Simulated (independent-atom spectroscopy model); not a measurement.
## X-ray reflectivity of Pd / MgF₂ / TiO₂ / SrTiO₃

Calculated: specular X-ray reflectivity by Parratt recursion with Névot-Croce roughness and Henke factors; no beam divergence or background; θ is the grazing angle of incidence, not 2θ. Photon energy 8047.8 eV; layers from the top.

| layer | density (g/cm³) | thickness (nm) | roughness of its top (nm) |
| --- | --- | --- | --- |
| Pd | 11.02 | 32.5 | 0.49 |
| MgF₂ | 2.87 | 4.06 | 0.68 |
| TiO₂ | 4.1 | 8.17 | 0.63 |
| SrTiO₃ | 5.12 | substrate | 0.61 |

| θ (°) | log₁₀ R |
| --- | --- |
| 0.07 | -0.01 |
| 0.09 | -0.02 |
| 0.11 | -0.02 |
| 0.13 | -0.02 |
| 0.15 | -0.03 |
| 0.17 | -0.03 |
| 0.19 | -0.04 |
| 0.21 | -0.04 |
| 0.23 | -0.05 |
| 0.25 | -0.05 |
| 0.27 | -0.06 |
| 0.29 | -0.06 |
| 0.31 | -0.07 |
| 0.33 | -0.08 |
| 0.35 | -0.09 |
| 0.37 | -0.11 |
| 0.39 | -0.13 |
| 0.41 | -0.17 |
| 0.43 | -0.23 |
| 0.45 | -0.37 |
| 0.47 | -0.62 |
| 0.49 | -0.69 |
| 0.51 | -0.95 |
| 0.53 | -1.24 |
| 0.55 | -1.07 |
| 0.57 | -1.10 |
| 0.59 | -1.47 |
| 0.61 | -1.81 |
| 0.63 | -1.49 |
| 0.65 | -1.39 |
| 0.67 | -1.57 |
| 0.69 | -2.03 |
| 0.71 | -2.19 |
| 0.73 | -1.87 |
| 0.75 | -1.76 |
| 0.77 | -1.86 |
| 0.79 | -2.17 |
| 0.81 | -2.56 |
| 0.83 | -2.41 |
| 0.85 | -2.14 |
| 0.87 | -2.08 |
| 0.89 | -2.22 |
| 0.91 | -2.60 |
| 0.93 | -2.96 |
| 0.95 | -2.64 |
| 0.97 | -2.40 |
| 0.99 | -2.39 |
| 1.01 | -2.57 |
| 1.03 | -2.92 |
| 1.05 | -3.13 |
| 1.07 | -2.94 |
| 1.09 | -2.77 |
| 1.11 | -2.73 |
| 1.13 | -2.81 |
| 1.15 | -3.02 |
| 1.17 | -3.32 |
| 1.19 | -3.38 |
| 1.21 | -3.13 |
| 1.23 | -2.96 |
| 1.25 | -2.97 |

The reflectivity stays below one half from 0.45° on. Away from its ends the grid shows 7 minima deeper than 0.02 in log₁₀ R, and log₁₀ R is -3.0 at 1.25°.
